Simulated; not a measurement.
Unnamed-code input:

Unnamed-code input:
```yaml
crystal:
  lattice:
    - [3.775328534, 0.0, 0.0]
    - [-1.887664267, 3.2695304181, 0.0]
    - [0.0, 0.0, 12.0811081522]
  atoms:
    - { symbol: La, position: [0.0, 0.0, 0.0] }
    - { symbol: La, position: [0.0, 0.0, 0.5] }
    - { symbol: La, position: [0.3333333333, 0.6666666667, 0.25] }
    - { symbol: La, position: [0.6666666667, 0.3333333333, 0.75] }
kpoints:
  mp_grid: { grid: [13, 13, 4] }
basis: { xc_grid: 2 }
hamiltonian:
  xc: pbe
  pseudopotentials: { paw: { folder: ./paw }, kind: paw }
scf:
  occupations: { method: gaussian, width: 0.1 }
relax:
  f_tol: 0.01
  max_steps: 60
  cell: { stress_tol: 0.004 }
output: { eigenvalues: true }
```

Output (shortened):

```
Relaxation: its limit of steps is 60 (relax.max_steps)
Pseudopotentials: kind: paw
Pseudopotential: La, paw, valence charge 11
Functional definition: PBE
Crystal: 4 atoms, lattice volume = 149.124 Å³
Basis set: ecut = 420 eV, 2933 PW (Γ), exchange–correlation on 54×54×162 points (8 copies of the dense FFT grid, shifted against one another)
Bands: 27, of which v1, the nominal top of the filled ones, is band 22 counted from 1 (21 counted from 0)
Symmetry: 24 space group operations
Space group: P63/mmc (ITA 194), of the structure as read, at distance tolerance 5.3e-5 Å
k-points: 63 of 676
Initial density: superposition of atomic densities (chi_scale 0.1, normalization cell)
Initial wavefunctions: pseudopotential atomic-orbital guess
Eigensolver: davidson
Functional: x = pbe(κ = 0.804, μ = 0.2195149727645171), c = pbe(β = 0.06672455060314922)
all-band conjugate gradients solve this SCF's bands
SCF 1 converged in 7 iterations: F = -25001.234445 eV  dr2 = 4.50e-8
relax step   1: F+E_penalty+E_count = -25001.23444501 eV  Δ(F+E_penalty+E_count) = +0.000e0 eV  max|allowed force component| = 1.330e-17 eV/Å  Δτ_max = 0.0000 Å  P = -0.101 GPa  Ω = 149.124 Å³  (7 SCF iters, dr2 threshold 1.00e-7 eV, accepted)
density extrapolation: transplant  |δρ|_rms = 1.431e-2 e/Å³  SAD shift = 1.351e-3 e/Å³
Crystal: 4 atoms, lattice volume = 148.695 Å³
Basis set: ecut = 420 eV, 2909 PW (Γ), exchange–correlation on 54×54×162 points (8 copies of the dense FFT grid, shifted against one another)
Initial density: handed on by an earlier stage of this run
Initial wavefunctions: those handed on with the density
SCF 2 converged in 4 iterations: F = -25001.234838 eV  dr2 = 1.07e-8
relax step   2: F+E_penalty+E_count = -25001.23483823 eV  Δ(F+E_penalty+E_count) = -3.932e-4 eV  max|allowed force component| = 3.412e-17 eV/Å  Δτ_max = 0.0000 Å  P = -0.032 GPa  Ω = 148.695 Å³  energy of the carried Pulay correction = +1.436e-5 eV  (4 SCF …
density extrapolation: transplant  |δρ|_rms = 1.435e-2 e/Å³  SAD shift = 7.828e-4 e/Å³
Crystal: 4 atoms, lattice volume = 148.491 Å³
SCF 3 converged in 4 iterations: F = -25001.234910 eV  dr2 = 5.36e-9
relax step   3: F+E_penalty+E_count = -25001.23490991 eV  Δ(F+E_penalty+E_count) = -7.168e-5 eV  max|allowed force component| = 2.082e-17 eV/Å  Δτ_max = 0.0000 Å  P = +0.001 GPa  Ω = 148.491 Å³  energy of the carried Pulay correction = +2.126e-5 eV  (4 SCF …
Crystal: 4 atoms, lattice volume = 148.491 Å³
Initial wavefunctions: pseudopotential atomic-orbital guess (no wavefunctions were taken with the density)
SCF 4 converged in 8 iterations: F = -25001.234889 eV  dr2 = 9.72e-14
relax step   4: F+E_penalty+E_count = -25001.23488949 eV  Δ(F+E_penalty+E_count) = +2.041e-5 eV  max|allowed force component| = 2.718e-17 eV/Å  Δτ_max = 0.0000 Å  P = +0.000 GPa  Ω = 148.491 Å³  stress off target by 5.11e-4 GPa  SCF on the basis re-selected …
SCF converged after 8 iterations
Free energy (F): -25001.234889 eV
Harris-Foulkes:  -25001.234889 eV  (|F-HF|=1.09e-11)
Internal energy: -25001.198391 eV  (E = F + TS)
E sigma→0 (E₀):  -25001.216640 eV
Entropy (-TS):   -0.036499 eV (-9.125 meV/atom)
Fermi energy:    10.997118 eV
--- Per-component energies (eV) ---
  E_band       = -183.632335
  E_kinetic    = 744.918948
  E_local      = -1276.422236  (includes V_loc(G=0)·N_el)
  E_nonlocal   = 347.765049
  E_hartree    = 434.316118
  E_xc         = -570.627901
  E_vxc        = -579.121492  (∫ρ·V_xc dr)
  E_paw        = -21664.199808  (= ΣΔE_a)
  E_vpaw       = -289.404832  (= ΣTr[D̂ρ^β])
  E_aug_tail   = -0.000002  (compensation charges beyond the density's cutoff)
  E_ewald      = -3016.948558
  E_smearing   = -0.036499  (= −TS)
  E_closure    = 0.000000  (closes the sum)
  Σ components = -25001.234889   (vs F -25001.234889, Δ=0.00e0)
--- Forces (eV/Å), atoms counted from 1 ---
  atom   1  La     0.00000000     0.00000000     0.00000000
  atom   2  La     0.00000000     0.00000000     0.00000000
  atom   3  La     0.00000000     0.00000000     0.00000000
  atom   4  La     0.00000000     0.00000000     0.00000000
  max |Σ_I F_I| component: 2.31e-18 eV/Å
--- Stress (GPa, compression-positive) ---
        0.000511       0.000000       0.000000
        0.000000       0.000511       0.000000
        0.000000       0.000000       0.000456
  P = ⅓ Tr σ = 0.0005 GPa (0.005 kbar)
  The stress holds the Pulay correction. Without it, at fixed plane waves, as pw.x and ABINIT print it: P = -0.0048 GPa
  The stress includes an estimate of the error left by incomplete SCF convergence (largest component  0.0000 GPa; it does not cover the PAW one-centre terms).
--- Band table (eV; the first three rows and the last of 63) ---
  k-point 0: bands = ["-21.8889", "-21.7891", "-21.7839", "-21.6805", "-6.2559", "-5.5914", "-5.5834", "-5.0474", "-5.0474", "-4.9531", "-4.9531", "-4.9518", "-4.9518", "-4.8548", "-4.8548", "-4.8259", "7.7694", "9.1013", "9.1013", "9.2257", "11.4732", …
  k-point 1: bands = ["-21.8813", "-21.8262", "-21.7463", "-21.6887", "-6.2075", "-5.8523", "-5.3092", "-5.0403", "-5.0403", "-4.9891", "-4.9891", "-4.9154", "-4.9154", "-4.8881", "-4.8624", "-4.8624", "7.8912", "8.6884", "9.2492", "9.2943", "11.5421", …
  k-point 2: bands = ["-21.8593", "-21.8593", "-21.7119", "-21.7119", "-6.0677", "-6.0677", "-5.0611", "-5.0611", "-5.0199", "-5.0199", "-5.0199", "-5.0199", "-4.8837", "-4.8837", "-4.8837", "-4.8837", "8.2281", "8.2281", "9.2982", "9.2982", "11.7556", …
  k-point 62: bands = ["-21.6559", "-21.6559", "-21.6405", "-21.6405", "-5.9427", "-5.9427", "-5.8767", "-5.8767", "-5.6662", "-5.6662", "-5.5773", "-5.5773", "-5.2270", "-5.2270", "-5.1479", "-5.1479", "9.8998", "9.8998", "10.5716", "10.5716", "10.9221", …
  band table: 27 of 27 bands, residual norms ≤ 1.0e-3 eV
--- Relaxed structure (3 steps of the walk, 3 accepted, 1 SCFs on fresh bases) ---
  F+E_penalty+E_count = -25001.23488949 eV   max|allowed force component| = 2.718e-17 eV/Å   (the final SCF, on the basis selected at the relaxed cell)
to start a new deck from the relaxed geometry:
  cell:  # Å, volume = 148.4912 Å³
    - [3.764442237910714, 0.0, 0.0]
    - [-1.882221118955357, 3.2601026091098224, 0.0]
    - [0.0, 0.0, 12.09953791734597]
  atoms:
    - { symbol: La, position: [0.0, 0.0, 0.0] }
    - { symbol: La, position: [0.0, 0.0, 0.5] }
    - { symbol: La, position: [0.33333333333333337, 0.6666666666666669, 0.25] }
    - { symbol: La, position: [0.6666666666666667, 0.3333333333333333, 0.7499999999999998] }
```

Cost: very roughly 70 core-seconds on shared cores.

Space group P6_3/mmc (dhcp (α-La type)). The cell was relaxed with PBE under the symmetry of its start. Spin–orbit coupling is left out wherever it is not named.

Potentials: the earlier of the program's two PAW sets.

The unnamed code is a plane-wave DFT program.
